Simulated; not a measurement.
Data:

Al2ZnTe4:
```
Al2ZnTe4
1.0
   -3.02470     3.02470     5.94016
    3.02470    -3.02470     5.94016
    3.02470     3.02470    -5.94016
Al Zn Te
2 1 4
Direct
  0.25000   0.75000   0.50000
  0.50000   0.50000   0.00000
  0.00000   0.00000   0.00000
  0.62488   0.13144   0.02079
  0.86856   0.88934   0.49344
  0.11066   0.60410   0.97921
  0.39590   0.37512   0.50656
```

This is the HSE06-relaxed structure.

**Question.** All from DFT-HSE06 with PAW potentials, unless another level is named. Estimate the band gap.

**Answer.** 2.53 eV (smallest direct gap 2.54 eV).

**Question.** Next, the valence-band maximum?

**Answer.** at Γ.

**Question.** Predict the conduction-band minimum.

**Answer.** at X (2 equivalent valleys), but nearly level with Γ, where the direct gap is 2.54 eV against 2.53 eV to X; the coarse 5×5×5 hybrid mesh may not settle which is lower.

Space group I-4. The first step of the workflow began from a Materials Project structure, measured or hypothetical; the Crystallography Open Database files this formula in space group No. 82, but the cells were not matched. Its standing as an ambient phase is unchecked. The HSE06 relaxation kept the symmetry of its start; whether a distortion lowers the energy is not shown. The hybrid was solved on a coarse mesh, the path and, where they were found, the r²SCAN edge points; its band edges are the extreme levels among these. Scalar-relativistic: spin–orbit coupling is off unless named, which matters more the heavier the elements.

Potentials: the later of the program's two PAW sets.
